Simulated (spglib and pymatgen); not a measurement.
A powder of Cu$_{2}$WSe$_{4}$ is tetragonal.

Simulated powder pattern, Cu Kα, λ = 1.54184 Å (kinematic, ideal powder, no thermal factors, no anomalous dispersion; the 18 strongest lines at most, above 1 %, up to 2θ = 90°):

| 2θ (°) | I/Imax (%) |
|---|---|
| 15.81 | 91 |
| 17.81 | 100 |
| 27.71 | 98 |
| 28.78 | 25 |
| 36.06 | 49 |
| 37.03 | 27 |
| 43.72 | 21 |
| 45.98 | 96 |
| 46.18 | 47 |
| 49.11 | 20 |
| 54.35 | 15 |
| 54.71 | 28 |
| 55.15 | 11 |
| 59.61 | 11 |
| 67.37 | 15 |
| 74.03 | 12 |
| 84.98 | 16 |
| 85.42 | 31 |

Assign Miller indices and find the cell.

Centring I, a = b = 5.5601 Å, c = 11.2135 Å, α = β = γ = 90.00°. Lines: 15.81° (002), 17.81° (101), 27.71° (112), 28.78° (103), 36.06° (202), 37.03° (211), 43.72° (213), 45.98° (204), 46.18° (220), 49.11° (222), 54.35° (116), 54.71° (312), 55.15° (215), 59.61° (206), 67.37° (400), 74.03° (316), 84.98° (228), 85.42° (424). The structure behind the pattern has space group I-42m (No. 121); the lines alone need not fix it.

Coordinates from mp-1025340 of the Materials Project (computed, not measured). Analysis: spglib and pymatgen, 0.01 Å.
